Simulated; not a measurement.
CrAuS2

Level of theory: DFT, r²SCAN, scalar-relativistic, collinear spin; plane waves to 500 eV with PAW datasets, Γ-centred 12×12×12 mesh, 0.05 eV Gaussian smearing; PAW files: the program's generated set soft_2.

```
Au Cr S
1.0
     1.76895    1.02130    7.11205
    -1.76895    1.02130    7.11205
     0.00000   -2.04261    7.11205
Au Cr S
1 1 2
Direct
  0.00000 0.00000 0.00000
  0.50000 0.50000 0.50000
  0.89234 0.89234 0.89234
  0.10766 0.10766 0.10766
```

The chain of runs began from a structure of the Materials Project database, expanded in volume; all values here are this work's own. Such entries can be computed or ordered models and not known phases.

Magnetic state: ferromagnetic, site spin moments Cr 2.75; S -0.05 μB.

The cell above was scaled in volume, and shape and atoms were relaxed at each volume within its symmetry. Energies are counted from the cell above.

| V (Å³/atom) | ΔE (meV/atom) | P from the stress (GPa) |
| --- | --- | --- |
| 18.502 | 8.03 | 3.43 |
| 18.888 | 1.97 | 1.64 |
| 19.273 | 0.00 | 0.02 |
| 19.659 | 1.74 | -1.44 |
| 20.044 | 6.82 | -2.77 |
| 20.622 | 20.03 | -4.51 |

Problem. Do the energies and the pressures agree? Compare −ΔE/ΔV between neighbouring points (1 meV/Å³ = 0.1602 GPa) with the mean of their pressures.

Solution. 
```tsv
interval (Å³/atom)	−ΔE/ΔV (GPa)	mean P (GPa)
18.50 to 18.89	2.5	2.5
18.89 to 19.27	0.8	0.8
19.27 to 19.66	-0.7	-0.7
19.66 to 20.04	-2.1	-2.1
20.04 to 20.62	-3.7	-3.6
```
They differ by 0.02 GPa at most.

Problem. What do the two routes give for V0, B0 and B0′?

Solution. A third-order Birch–Murnaghan fit of the energies: V0 = 19.28 Å³/atom, B0 = 77 GPa, B0′ = 4.1. A polynomial of P in ln V, with B = −dP/d ln V at P = 0: V0 = 19.28 Å³/atom, B0 = 77 GPa, B0′ = 4.0.

The largest spin moment goes from 2.69 to 2.84 μB along the curve.

B0·V0 = 76.8 GPa × 19.28 Å³ = 9.24 eV/atom sets the scale: near the minimum ΔE ≈ ½ B0 V0 x², with x = V/V0 − 1, and a pressure of 0.8 GPa squeezes the volume by about 1 %. At the ends of the curve: x = −4.0 % predicts 7.5 meV/atom and the run gives 8.0; x = +7.0 % predicts 22.5 meV/atom and the run gives 20.0. The curve is steeper than the parabola on the compressed side and flatter on the expanded side: the bulk modulus rises with pressure.


These numbers lack spin–orbit coupling. The run wasn't fully tested for a lower electronic state. Site moments are of spin, integrated over atomic spheres. No antiparallel order was tried.

Cost: 6 of the runs behind this (inputs of 4 atoms) took 53 to 84 s of wall time each (median 75 s), on 4 threads of Intel Xeon 6975P-C (Granite Rapids). Launch command: `dft run input.yaml --threads 4 --pin off --max-ram 7168MiB --backend cpu --events-out ev --progress --plain --runs-dir out`. The hosts were shared, so the times are rough. The program was a development build.
